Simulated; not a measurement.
TiN (rock salt, Fm-3m) at seven volumes, PBEsol in a plane-wave PAW code, scaled uniformly. One row is withheld.

```csv
V (Å³/atom),P (GPa)
8.450,34.63
8.728,21.21
9.007,9.77
9.285,0.00
9.564,-8.34
9.842,?
10.121,-21.55
```

**Question.** Fit the shown pressures and predict the withheld one.

**Answer.** Third-order Birch–Murnaghan: P = (3/2)B₀(x^(7/2) − x^(5/2))[1 + (3/4)(B′ − 4)(x − 1)] with x = (V₀/V)^(2/3). Least squares on the six rows gives V₀ = 9.285 Å³/atom, B₀ = 300.4 GPa, B′ = 4.26. At V = 9.842, x = 0.9619 and P = -15.46 GPa. The run itself gave -15.46 GPa.

Symmetry was held in the PBEsol relaxation. The run is not spin-polarised.

Potentials: the earlier of the program's two PAW sets. The files were generated under PBE; for other functionals the program regenerates the frozen cores, and for LDA and PBEsol the local potential too.
